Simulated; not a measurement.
**SrIn2: what symmetry allows forces and stress to be**

```yaml
crystal:
  lattice:
    - [4.91809, 0.00000, 0.00000]
    - [-2.45904, 4.25919, 0.00000]
    - [0.00000, 0.00000, 7.66856]
  atoms:
    - { symbol: Sr, position: [0.00000, 0.00000, 0.75907] }
    - { symbol: Sr, position: [0.00000, 0.00000, 0.25907] }
    - { symbol: In, position: [0.33333, 0.66667, 0.93607] }
    - { symbol: In, position: [0.66667, 0.33333, 0.43607] }
    - { symbol: In, position: [0.33333, 0.66667, 0.55486] }
    - { symbol: In, position: [0.66667, 0.33333, 0.05486] }
```

Method: DFT PBE, scalar-relativistic, plane waves, PAW.

Plane waves to 420 eV, a k mesh through Γ of 9×9×4 on the computed 6-atom cell and Gaussian smearing (0.10 eV); no spin polarisation.

This distorted cell has space group P6_3mc, with 12 operations.

Without a calculation: in which directions can each atom feel a force?

A force must be left unchanged by every operation that keeps its atom in place, so it lies in the space that those operations leave fixed. Atoms that the group maps onto each other feel forces of one size.
```csv
atom,site symmetry,operations at the site,equivalent to atom,allowed force (Cartesian)
Sr1,3m.,6,1,"along (0.00, 0.00, 1.00)"
Sr2,3m.,6,1,"along (0.00, 0.00, 1.00)"
In3,3m.,6,3,"along (0.00, 0.00, 1.00)"
In4,3m.,6,3,"along (0.00, 0.00, 1.00)"
In5,3m.,6,5,"along (0.00, 0.00, 1.00)"
In6,3m.,6,5,"along (0.00, 0.00, 1.00)"
```

That leaves 3 independent force components of 18, tied by 1 condition that the forces sum to zero, so 2 remain. A relaxation in this cell that keeps the symmetry moves the atoms in these directions alone.

And the stress tensor?

It must be invariant under the point group, which leaves 2 independent components: yz, xz, xy vanish; xx = yy.

Do the computed values obey this?

Yes. Forces (eV/Å):
```
Sr1  0.000  0.000 -0.349
Sr2  0.000  0.000 -0.349
In3  0.000  0.000  1.074
In4  0.000  0.000  1.074
In5  0.000  0.000 -0.725
In6  0.000  0.000 -0.725
```

Stress (GPa, compression positive, xx yy zz yz xz xy): 6.35 6.35 7.32 0.00 0.00 0.00. The program imposes the same operations on density, forces and stress, so this confirms the analysis and is no independent test of the calculation.

Cost: the PBE single point behind this (6 atoms in its input) took 19 s (wall time) on one thread (processor not recorded). The program was a development build.
